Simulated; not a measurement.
This run works on a generated trial structure, not on a known crystal.

Input and command of a plane-wave DFT calculation:

```yaml
crystal:
  lattice:
    - [4.32756443, 0.0, 0.0]
    - [-2.16378221, 3.74778073, 0.0]
    - [0.0, 0.0, 9.31836322]
  atoms:
    - { symbol: In, position: [0.0, 0.0, 0.5] }
    - { symbol: In, position: [0.66666667, 0.33333333, 0.0] }
    - { symbol: In, position: [0.66666667, 0.33333333, 0.5] }
    - { symbol: Ga, position: [0.0, 0.0, 0.0] }
    - { symbol: As, position: [0.33333333, 0.66666667, 0.24228901] }
    - { symbol: As, position: [0.33333333, 0.66666667, 0.75771099] }
basis:
  ecutwfc: 420
kpoints:
  mp_grid: { grid: [6, 6, 2] }
hamiltonian:
  xc: pbe
scf:
  occupations: { method: gaussian, width: 0.1 }
  lower_state_search: "off"
output:
  forces: true
  stress: true
  eigenvalues: true
relax:
  adjacent_minimum: "off"
  f_tol: 0.04
  max_steps: 70
  cell: { stress_tol: 0.4 }
```

```bash
dft run input.yaml --threads 1 --pin off --max-ram 2560MiB --backend cpu --events-out ev --progress --plain --runs-dir out
```

Processor: AMD EPYC (Zen 3), 1 thread, on a host shared with other jobs.

Q: How long does it run, and how much memory does it take?

A: About 6.6 min, peak memory 0.46 GiB. It solves 50 bands at 14 k points (after reduction by symmetry) with about 2967 plane waves (on the last cell), in 137 SCF iterations over 19 ionic steps.
